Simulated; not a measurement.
A run. Input:

Input:
```yaml
crystal:
  lattice:
    - [-1.7722614851, 1.7722614851, 4.3736732535]
    - [1.7722614851, -1.7722614851, 4.3736732535]
    - [1.7722614851, 1.7722614851, -4.3736732535]
  atoms:
    - { symbol: Sc, position: [0.0, 0.0, 0.0] }
    - { symbol: Au, position: [0.663213515, 0.663213515, 0.0] }
    - { symbol: Au, position: [0.336786485, 0.336786485, 0.0] }
kpoints:
  mp_grid: { grid: [16, 16, 16] }
  band_path:
    path:
      - [[0.0, 0.0, 0.0], [0.0, 0.0, 0.5], [0.25, 0.25, 0.25], [0.0, 0.5, 0.0], [0.0, 0.0, 0.0], [0.5, 0.5, -0.5], [0.2910490337, 0.7089509663, -0.2910490337]]  # Γ-X-P-N-Γ-M-S
      - [[-0.2910490337, 0.2910490337, 0.2910490337], [0.0, 0.0, 0.0]]  # S_0-Γ
      - [[0.0, 0.0, 0.5], [-0.0820980674, 0.0820980674, 0.5]]  # X-R
      - [[0.5, 0.5, -0.0820980674], [0.5, 0.5, -0.5]]  # G-M
    npoints: 12
hamiltonian:
  xc: r2scan
  pseudopotentials: { kind: paw }
scf:
  n_extra_bands: 8
  convergence: { dr2_threshold: 0.0000000001 }
  occupations: { method: gaussian, width: 0.1 }
checkpoint: { write: metal.run }
output:
  forces: true
  stress: true
  eigenvalues: true
  cutoff_correction: 700 eV
  dos:
    e_range: [-15.0, 12.0]
    de: 0.05
    nscf_kmesh: { grid: [25, 25, 25] }
    projected: { site_lists: { cell: [Au, Sc] } }
```

Output (shortened):

```
basis.fft_grid_basis auto: the FFT boxes are laid along the combinations [[1, 0, 1], [0, 1, 1], [0, 0, 1]] of the cell's own vectors, 3.545, 3.545 and 5.041 Å …
Pseudopotential: Sc, paw, valence charge 11
Pseudopotential: Au, paw, valence charge 19
Functional definition: r2SCAN
Crystal: 3 atoms, lattice volume = 54.949 Å³
Basis set: ecut = 500 eV, 1379 PW (Γ), FFT grids on a1+a3, a2+a3, a3, exchange–correlation on 108×108×160 points (64 copies of the dense FFT grid, shifted against one another)
Bands: 33, of which v1, the nominal top of the filled ones, is band 25 counted from 1 (24 counted from 0)
Symmetry: 16 space group operations
Space group: I4/mmm (ITA 139), of the structure as read, at distance tolerance 3.8e-5 Å
k-points: 349 of 4096
SCF iter   1: F=—  HF=-28470.251782 eV  |F-HF|=—  |Δ(HF+E_count)|=         —  Δρ=1.73e-2  dr2=2.74e-1  dr2_τ=3.62e-2  ethr=1.77e-3  ⟨swp⟩=5.3  Hψ=39928  notcnv=0  defer=2
preconditioner: auto → Kerker (q_TF=auto, 2.677 Å⁻¹)
SCF iter   2: F=—  HF=-28470.250107 eV  |F-HF|=—  |Δ(HF+E_count)|=   1.68e-3  Δρ=5.80e-3  dr2=3.53e-2  dr2_τ=4.15e-3  ethr=5.58e-4  ⟨swp⟩=2.0  Hψ=16428  notcnv=0  defer=818
SCF iter   3: F=—  HF=-28470.247469 eV  |F-HF|=—  |Δ(HF+E_count)|=   2.64e-3  Δρ=2.33e-3  dr2=2.19e-3  dr2_τ=3.03e-4  ethr=7.20e-5  ⟨swp⟩=2.5  Hψ=15336  notcnv=0  defer=818
SCF iter   4: F=—  HF=-28470.248540 eV  |F-HF|=—  |Δ(HF+E_count)|=   1.07e-3  Δρ=5.62e-4  dr2=2.21e-4  dr2_τ=9.20e-6  ethr=4.47e-6  ⟨swp⟩=2.0  Hψ=20520  notcnv=0  defer=818
SCF iter   5: F=—  HF=-28470.248639 eV  |F-HF|=—  |Δ(HF+E_count)|=   9.93e-5  Δρ=1.85e-4  dr2=2.63e-5  dr2_τ=2.30e-6  ethr=4.52e-7  ⟨swp⟩=2.1  Hψ=15072  notcnv=0  defer=818
SCF iter   6: F=—  HF=-28470.248657 eV  |F-HF|=—  |Δ(HF+E_count)|=   1.84e-5  Δρ=4.25e-5  dr2=8.48e-7  dr2_τ=8.34e-8  ethr=5.37e-8  ⟨swp⟩=2.0  Hψ=15065  notcnv=0  defer=818
SCF iter   7: F=—  HF=-28470.248658 eV  |F-HF|=—  |Δ(HF+E_count)|=   4.29e-7  Δρ=1.81e-5  dr2=2.15e-7  dr2_τ=4.97e-9  ethr=1.73e-9  ⟨swp⟩=2.0  Hψ=15152  notcnv=0  defer=818
SCF iter   8: F=—  HF=-28470.248658 eV  |F-HF|=—  |Δ(HF+E_count)|=   1.86e-7  Δρ=5.25e-6  dr2=3.48e-8  dr2_τ=1.46e-9  ethr=4.39e-10  ⟨swp⟩=2.0  Hψ=15969  notcnv=0  defer=818
SCF iter  10: F=-28470.248658 eV  HF=-28470.248658 eV  |F-HF|=1.82e-11  |Δ(HF+E_count)|=  5.64e-10  Δρ=2.93e-7  dr2=6.11e-11  dr2_τ=3.66e-12  ethr=1.00e-12  ⟨swp⟩=9.7  Hψ=45346  notcnv=0
SCF 1 converged in 10 iterations: F = -28470.248658 eV  dr2 = 6.11e-11
NSCF: frozen V_eff on 112 k-points
NSCF: frozen V_eff on 1183 k-points
SCF converged after 10 iterations
Free energy (F): -28470.248658 eV
Harris-Foulkes:  -28470.248658 eV  (|F-HF|=1.82e-11)
Internal energy: -28470.243891 eV  (E = F + TS)
E sigma→0 (E₀):  -28470.246275 eV
Entropy (-TS):   -0.004767 eV (-1.589 meV/atom)
Estimated correction to a cutoff of 700 eV: -0.006147 eV
Fermi energy:    17.260115 eV
--- Per-component energies (eV) ---
  E_band       = -693.628516
  E_kinetic    = 1472.390138
  E_local      = -4631.801644  (includes V_loc(G=0)·N_el)
  E_nonlocal   = 225.718026
  E_hartree    = 1908.325873
  E_xc         = -539.805571
  E_vxc        = -761.272538  (∫ρ·V_xc dr)
  E_paw        = -20422.923712  (= ΣΔE_a)
  E_vpaw       = -867.643169  (= ΣTr[D̂ρ^β])
  E_aug_tail   = 0.001486  (compensation charges beyond the density's cutoff)
  E_vtau       = 52.327248  (kinetic-family band-sum trace: ∫τ·v_τ [+ j·A + Jᵃ·Aᵃ] dr)
  E_ewald      = -6481.557348
  E_core_change = -0.591139  (= ΣΔE_core)
  E_smearing   = -0.004767  (= −TS)
  E_closure    =  0.000000  (closes the sum)
  Σ components = -28470.248658   (vs F -28470.248658, Δ=0.00e0)
  [band-id]    e_kinetic+e_local+e_nonlocal+2·e_hartree+e_vxc+e_vpaw+e_augmentation_tail+e_vtau = -693.628707   (vs E_band -693.628516, Δ=-1.91e-4)
--- Forces (eV/Å), atoms counted from 1 ---
  atom   1  Sc     0.00000000     0.00000000     0.00000000
  atom   2  Au     0.00000000     0.00000000    -0.00001167
  atom   3  Au     0.00000000     0.00000000     0.00001167
  max |Σ_I F_I| component: 6.94e-18 eV/Å
--- Stress (GPa, compression-positive) ---
        0.000372       0.000000       0.000000
        0.000000       0.000372       0.000000
        0.000000       0.000000       0.000067
  P = ⅓ Tr σ = 0.0003 GPa (0.003 kbar)
--- Band table (eV; the first three rows and the last of 349) ---
  k-point 0: bands = ["-90.9516", "-90.9421", "-41.8537", "-41.7858", "-41.7858", "-41.7410", "-41.7283", "-41.7283", "-34.7963", "-12.4256", "-12.3960", "-12.3960", "8.1745", "11.1366", "11.5908", "11.8419", "11.9799", "12.3374", "12.5459", "12.5459", …
  k-point 1: bands = ["-90.9515", "-90.9422", "-41.8536", "-41.7865", "-41.7855", "-41.7397", "-41.7308", "-41.7283", "-34.7957", "-12.4247", "-12.3999", "-12.3993", "8.2933", "11.1718", "11.6124", "11.7853", "11.9592", "12.2147", "12.5169", "12.5467", …
  k-point 2: bands = ["-90.9511", "-90.9425", "-41.8531", "-41.7883", "-41.7841", "-41.7377", "-41.7362", "-41.7283", "-34.7940", "-12.4222", "-12.4107", "-12.4087", "8.6341", "11.2744", "11.5666", "11.6682", "12.0056", "12.0587", "12.4139", "12.5523", …
  k-point 348: bands = ["-90.9490", "-90.9447", "-41.8134", "-41.7924", "-41.7924", "-41.7824", "-41.7218", "-41.7218", "-34.7946", "-12.4342", "-12.3948", "-12.3948", "9.8627", "10.5652", "10.6897", "11.3724", "11.8341", "11.8341", "12.1041", "12.9752", …
```

Cost: around 3 core-minutes (rough) on shared cores.

The workflow started from a Materials Project entry (that database holds measured and hypothetical structures alike); the Crystallography Open Database copy checked does not list it. Whether it is the stable phase at ambient conditions was not checked. The cell was relaxed with r²SCAN under the symmetry of its start; its stability against distortions is not shown here. The run is not spin-polarised. Spin–orbit coupling is left out wherever it is not named.

Potentials: the later of the program's two PAW sets.

The program is a plane-wave DFT code.
